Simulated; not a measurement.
Question: Monolayer MnP$_{4}$Si$_{2}$ (MA2Z4 (octahedral core, outer Z over the far inner Z)-type, P-3m1 in the vacuum cell, 7 atoms) is relaxed with plane-wave PAW PBE. What in-plane lattice and thickness result?

Answer: a = 3.518 Å; 8.91 Å between the outermost nuclei.

Electronic character: metallic. Work function: 5.07 eV. Magnetic order: ferromagnetic. Net moment: 0.34 μB per atom.

The layer was typed in or built on a layer type; whether it exists free-standing was not checked. The cell was relaxed with PBE under the symmetry of its start; its stability against distortions is not shown here. The final state is ferromagnetic, chosen from 3 collinear starts compared on coarse meshes (ties went to the first, and starts can fall back to one state), not a proven ground state.

Potentials: the later of the program's two PAW sets.
